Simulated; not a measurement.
Hf2Zn (space group I4/mmm)

```
CELL_PARAMETERS angstrom
     -1.57894     1.57894     5.53644
      1.57894    -1.57894     5.53644
      1.57894     1.57894    -5.53644
ATOMIC_POSITIONS crystal
  Hf 0.65813 0.65813 0.00000
  Hf 0.34187 0.34187 0.00000
  Zn 0.00000 0.00000 0.00000
```

The slice is a (001) plane (indices of the conventional cell) through the point (0.658, 0.658, 0.000) (fractional), spanned by u = [101] and v = [011] in vectors of this cell: u (3.16 Å) and v (3.16 Å, at 90° to u). It covers one period; positions are fractions (u, v).

The numbers are results of LDA (plane waves to 420 eV, PAW, scalar-relativistic), not measurements. k mesh 21×21×21. These are valence fields of a PAW run, semicore shells included where kept as valence: close to a nucleus they are smooth pseudo fields. Hf2Zn is run without spin polarisation. Hf2Zn was relaxed with its symmetry unable to fall. Spin-orbit coupling is left out, though Hf is heavy. This structure of Hf2Zn comes from the Materials Project and wasn't matched to a measured cell, so whether it has been observed is unchecked.

Task: Predict the map of the electrostatic potential energy of an electron, from the cell's mean on the slice.

Result: 
```
|xxxxxxxxx   :-=-:   xxxxxxxx|
|xxxxxxxxx   :===:   xxxxxxxx|
|xxxxxxxxx  .-=+=-.  xxxxxxxx|
|xxxxxxxx   :=+++=:   xxxxxxx|
|xxxxxxxx   -=+*+=-   xxxxxxx|
|xxxxxxx   :=+***+=:   xxxxxx|
|xxxxxx   .-+*###*+-.   xxxxx|
|xxxx    .-+*##%##*+-.    xxx|
|       .-+*#%%%%%#*+-.      |
|      :-+*#%%@@@%%#*+-:     |
|   .:-=+*#%%@@@@@%%#*+=-:.  |
|:::-==+*#%%@@@@@@@%%#*+==-::|
|--==++*##%@@@@@@@@@%##*++==-|
|===++**#%%@@@@@@@@@%%#**++==|
|--==++*##%@@@@@@@@@%##*++==-|
|:::-==+*#%%@@@@@@@%%#*+==-::|
|   .:-=+*#%%@@@@@%%#*+=-:.  |
|      :-+*#%%@@@%%#*+-:     |
|       .-+*#%%%%%#*+-.      |
|xxxx    .-+*##%##*+-.    xxx|
|xxxxxx   .-+*###*+-.   xxxxx|
|xxxxxxx   :=+***+=:   xxxxxx|
|xxxxxxxx   -=+*+=-   xxxxxxx|
|xxxxxxxx   :=+++=:   xxxxxxx|
|xxxxxxxxx  .-=+=-.  xxxxxxxx|
|xxxxxxxxx   :===:   xxxxxxxx|
|xxxxxxxxx   :-=-:   xxxxxxxx|
|xxxxxxxxx   :-=-:   xxxxxxxx|
```
Scale: ten equal steps from 3.00 (start of ' ') to 11.14 (end of '@'), in the order ' .:-=+*#%@'. Values: electrostatic potential energy of an electron, from the cell's mean, in eV. The map has 28 points along u (one character each, u = 0 at the left) and 28 along v (v = 0 in the bottom row). Points within 1 Å of a nucleus are blanked (x), as the pseudised field means little there. Values under 3 eV are set to 3. The zero, the cell's mean, hangs on the PAW cores.
